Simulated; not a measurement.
A starting guess for InMo₃N:

```yaml
crystal:
  lattice:
    - [4.00700, 0.00000, 0.00000]
    - [0.00000, 4.00700, 0.00000]
    - [0.00000, 0.00000, 4.00700]
  atoms:
    - { symbol: In, position: [0.00000, 0.00000, 0.00000] }
    - { symbol: Mo, position: [0.00000, 0.50000, 0.50000] }
    - { symbol: Mo, position: [0.50000, 0.00000, 0.50000] }
    - { symbol: Mo, position: [0.50000, 0.50000, 0.00000] }
    - { symbol: N, position: [0.50000, 0.50000, 0.50000] }
```

Spin-polarised; directions of the starting spins, atom by atom: 0 ↑ ↑ ↑ 0.

Task: What pressure does DFT-PBE with PAW potentials find here?

Result: 38.9 GPa.

Task: Cell and atoms are relaxed under the start's symmetry. What changes?

Result: The volume grows by 13.5 % and the energy changes by -188 meV/atom; space group Pm-3m. Structure at the end of this first relaxation, on a coarse k-mesh:
```yaml
crystal:
  lattice:
    - [4.18005, 0.00000, 0.00000]
    - [0.00000, 4.18005, 0.00000]
    - [0.00000, 0.00000, 4.18005]
  atoms:
    - { symbol: In, position: [0.00000, 0.00000, 0.00000] }
    - { symbol: Mo, position: [0.00000, 0.50000, 0.50000] }
    - { symbol: Mo, position: [0.50000, 0.00000, 0.50000] }
    - { symbol: Mo, position: [0.50000, 0.50000, 0.00000] }
    - { symbol: N, position: [0.50000, 0.50000, 0.50000] }
```

The start of the workflow was typed in or built on a structure type; neither database checked (COD, Materials Project) lists it. Whether it is the stable phase at ambient conditions was not checked. Symmetry was held in the PBE relaxation; whether a distortion lowers the energy is not shown. The workflow began spin-polarised and lost its moments.

Potentials: the earlier of the program's two PAW sets.
